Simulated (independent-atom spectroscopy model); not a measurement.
**Data sheet for K₂Nb₃S₆ from an independent-atom model**

Density 3.79 g/cm³ (from a DFT-relaxed cell); formula mass 549 g/mol; mass fractions K 14.2 %, Nb 50.7 %, S 35.0 %.

**Photon attenuation.** Computed as the mass-weighted sum of elemental attenuation coefficients from the Elam tables.

```
hν (keV)  μ/ρ (cm²/g)  half-value layer (mm)  photo (%)  coherent (%)  incoherent (%)
      10        69.61                 0.0263       97.7           2.2             0.1
    17.3        15.14                  0.121       94.1           5.1             0.7
      20        43.02                 0.0425       98.3           1.5             0.3
      40        6.773                  0.270       94.6           3.4             2.0
      50        3.700                  0.494       92.0           4.3             3.7
   59.54        2.316                  0.790       89.0           5.1             5.8
     168       0.2330                   7.85       41.8           8.0            50.2
     200       0.1833                   9.98       31.8           7.3            60.9
     454      0.09278                   19.7        6.3           3.0            90.7
     511      0.08676                   21.1        5.0           2.5            92.5
```

**Photoelectron survey.** Simulated survey. Each area is atoms × Dirac-Hartree-Slater cross section × dipole angular factor (unpolarised light) × TPP-2M mean free path, with flat transmission and tabulated elemental binding energies, so there are no chemical shifts. The TPP-2M gap parameter is set to 0, which shortens the paths if the solid is an insulator. At this photon energy non-dipole terms are ignored and TPP-2M is extrapolated. Listed are full shells bound by more than 14 eV, with kinetic energy above 150 eV and area above 1 % of the strongest (a doublet is listed only if both partners pass the cuts on binding and kinetic energy, and then whole if its stronger partner passes 1 %); Auger lines and the 2s levels of N, O and F are left out, and shallow levels are bands in real solids.

Conditions: photon energy 2984.3 eV, 54.7° between source and analyser.

Peaks as binding energy (eV) (assignment, relative intensity): 18.3 (K 3p, 1.0), 30.8 (Nb 4p3/2, 5.6), 32.6 (Nb 4p1/2, 3.0), 34.8 (K 3s, 1.4), 56.4 (Nb 4s, 3.8), 162.5 (S 2p3/2, 7.6), 163.6 (S 2p1/2, 3.9), 202.3 (Nb 3d5/2, 16.0), 205.0 (Nb 3d3/2, 11.2), 230.9 (S 2s, 19.1), 294.6 (K 2p3/2, 6.3), 297.3 (K 2p1/2, 3.3), 360.6 (Nb 3p3/2, 37.5), 376.1 (Nb 3p1/2, 19.9), 378.6 (K 2s, 10.6), 466.6 (Nb 3s, 19.7), 2371.0 (Nb 2p3/2, 100.0), 2465.0 (Nb 2p1/2, 47.2), 2472.0 (S 1s, 87.3), 2698.0 (Nb 2s, 18.7).
